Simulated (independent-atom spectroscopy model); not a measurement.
# Ion backscattering of CaIn₂Cu

Material: CaIn₂Cu, density 6.264 g/cm³ (from a cell in the Crystallography Open Database). Simulated ion backscattering from a thin film (Rutherford cross sections with L'Ecuyer screening, mean atomic weights, no energy loss or resonances); ideal resolution, and atoms about as light as the ion give no peak.

Conditions: 0.3 MeV ¹H ions, scattering angle 120°.

```tsv
energy (keV)	assignment	relative intensity	kinematic factor	cross section (b/sr)
278.2	Ca	8.5	0.9274	10.1
286.1	Cu	17.8	0.9536	21.2
292.2	In	100.0	0.9740	59.6
```
